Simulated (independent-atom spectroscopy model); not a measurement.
# X-ray reflectivity of WSe₂ / Cr / Si

Model calculation of the specular X-ray reflectivity by Parratt recursion with Névot-Croce roughness and Henke factors; no beam divergence or background; θ is the grazing angle of incidence, not 2θ. Photon energy 17479.3 eV; layers from the top.

```
layer  density (g/cm³)  thickness (nm)  roughness of its top (nm)
 WSe₂             8.55            7.65                       0.48
   Cr             7.07               9                       0.79
   Si             2.33       substrate                       0.52
```

| θ (°) | log₁₀ R |
| --- | --- |
| 0.08 | -0.04 |
| 0.11 | -0.06 |
| 0.14 | -0.09 |
| 0.17 | -0.22 |
| 0.2 | -1.03 |
| 0.23 | -1.17 |
| 0.26 | -1.29 |
| 0.29 | -2.27 |
| 0.32 | -2.22 |
| 0.35 | -2.03 |
| 0.38 | -2.54 |
| 0.41 | -3.23 |
| 0.44 | -2.59 |
| 0.47 | -2.64 |
| 0.5 | -3.28 |
| 0.53 | -3.69 |
| 0.56 | -3.16 |
| 0.59 | -3.28 |
| 0.62 | -4.05 |
| 0.65 | -4.01 |
| 0.68 | -3.59 |
| 0.71 | -3.75 |
| 0.74 | -4.49 |
| 0.77 | -4.46 |
| 0.8 | -4.08 |
| 0.83 | -4.25 |
| 0.86 | -5.03 |
| 0.89 | -4.88 |
| 0.92 | -4.51 |
| 0.95 | -4.69 |
| 0.98 | -5.42 |
| 1.01 | -5.32 |
| 1.04 | -4.97 |
| 1.07 | -5.15 |
| 1.1 | -5.86 |
| 1.13 | -5.78 |
| 1.16 | -5.43 |
| 1.19 | -5.60 |
| 1.22 | -6.26 |
| 1.25 | -6.23 |
| 1.28 | -5.90 |
| 1.31 | -6.06 |
| 1.34 | -6.69 |
| 1.37 | -6.72 |
| 1.4 | -6.39 |
| 1.43 | -6.53 |
| 1.46 | -7.12 |
| 1.49 | -7.20 |
| 1.52 | -6.89 |
| 1.55 | -7.02 |
| 1.58 | -7.57 |
| 1.61 | -7.71 |
| 1.64 | -7.41 |
| 1.67 | -7.53 |
| 1.7 | -8.04 |
| 1.73 | -8.23 |
| 1.76 | -7.95 |
| 1.79 | -8.05 |
| 1.82 | -8.53 |
| 1.85 | -8.76 |

The reflectivity stays below one half from 0.2° on. Away from its ends the grid shows 13 minima deeper than 0.02 in log₁₀ R, and log₁₀ R is -8.8 at 1.85°.
